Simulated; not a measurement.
## Defects and dopants in YbIn2Pd

Calculated with a plane-wave PAW code (scalar-relativistic, PAW set soft_2), not measured. The host crystal, relaxed (Kohn–Sham gap 0.00 eV):

```cif
data_structure
_symmetry_space_group_name_H-M 'Cmcm'
_symmetry_Int_Tables_number 63
_cell_length_a 4.3863
_cell_length_b 10.2288
_cell_length_c 7.7482
_cell_angle_alpha 90.000
_cell_angle_beta 90.000
_cell_angle_gamma 90.000
_cell_volume 347.64
loop_
_atom_site_label
_atom_site_type_symbol
_atom_site_symmetry_multiplicity
_atom_site_Wyckoff_symbol
_atom_site_fract_x
_atom_site_fract_y
_atom_site_fract_z
_atom_site_occupancy
In1 In 8 f 0.00000 0.35820 0.55166 1
Pd1 Pd 4 c 0.50000 0.28305 0.75000 1
Yb1 Yb 4 c 0.50000 0.43187 0.25000 1
```

Atoms are relaxed in small periodic supercells at the host's cell. Formation energies are those of the neutral defect, with atoms from and to the elements' standard states and no corrections; they are left out where an element with a U changes, an open 4f shell is known to end too high at times, atoms moved far or the cell holds a carrier in a band. Distances are those to the atoms of the nearest element, out to 1.25 times the shortest (mean and range); atoms of other elements can lie among them. They are left out where the atom moved off its site or the cell is too small to hold the shell. Moments under 0.05 μB aren't shown.

| defect | method | host atoms | formation energy (eV) | nearest element, host → defect (Å) |
| --- | --- | --- | --- | --- |
| Nb on a Pd site | PBEsol | 32 | ? | ? |
| Pd vacancy | PBEsol | 32 | 1.83 | 6 In: 2.77 (2.75 to 2.79) → 2.71 (2.67 to 2.73) |
| Yb vacancy | PBEsol | 32 | 2.44 | 3 Pd: 3.04 (2.92 to 3.11) → 3.09 (2.96 to 3.15) |

Question: What does the calculation give for the withheld row?

Answer: formation energy (eV): 3.22; nearest element, host → defect (Å): 6 In: 2.77 (2.75 to 2.79) → 2.84.

Among the PBEsol rows the formation energy rises in the order Pd vacancy (1.83), Yb vacancy (2.44), Nb on a Pd site (3.22).

Caveats: 4f shell without a U, which puts 4f levels too near the Fermi level; atoms kept the symmetry of the start, so a distorted state could lie lower; small cells.

Wall times, where recorded: PBEsol single point (3 runs, 32 atoms), 10 to 16 s each; PBEsol cell relaxation (3 runs, 8 atoms), 55 to 83 s each; PBEsol relaxation (3 runs, 31 to 32 atoms), 79 s to 2.4 min each. They ran on 8 threads of various Arm Neoverse and Intel Xeon processors. Launch command: `dft run input.yaml --threads 8 --pin off --max-ram 14336MiB --backend cpu --events-out ev --progress --plain --runs-dir out`. Each time covers all that its run computed. The machines were shared with other jobs. The program was a development build.
